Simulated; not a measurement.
Relaxed Mg2Si (antifluorite type, space group Fm-3m):

```yaml
crystal:
  lattice:
    - [0.00000, 3.16894, 3.16894]
    - [3.16894, 0.00000, 3.16894]
    - [3.16894, 3.16894, 0.00000]
  atoms:
    - { symbol: Si, position: [0.00000, 0.00000, 0.00000] }
    - { symbol: Mg, position: [0.25000, 0.25000, 0.25000] }
    - { symbol: Mg, position: [0.75000, 0.75000, 0.75000] }
```

Scan: atom 1 (Si, nearest neighbour Mg at 2.744 Å; its periodic images, 4.5 Å or more away, move with it) is displaced towards the nearest neighbour, direction (-0.577, 0.577, 0.577) in Cartesian axes, by s. The other atoms stay.

The numbers are results of r2SCAN (plane waves to 500 eV, PAW, scalar-relativistic), not measurements. k mesh 7×7×7 (Γ-centred), Fermi-Dirac smearing 0.05 eV. E stands for the smeared free energy. Mg2Si was relaxed with its symmetry unable to fall. The zero of ΔE is the undisplaced structure.

### Question
Give the computed ΔE (eV/cell) at s (Å) = -0.216, -0.162, 0.108, 0.162, 0.216.

### Answer
```json
[
 {"s (Å)": "-0.216", "ΔE (eV/cell)": "0.1287"},
 {"s (Å)": "-0.162", "ΔE (eV/cell)": "0.0711"},
 {"s (Å)": "0.108", "ΔE (eV/cell)": "0.0312"},
 {"s (Å)": "0.162", "ΔE (eV/cell)": "0.0711"},
 {"s (Å)": "0.216", "ΔE (eV/cell)": "0.1287"}
]
```

(For displaced atoms, the force is minus the slope of the energy, and its curvature is a force constant, which sets phonon frequencies.)
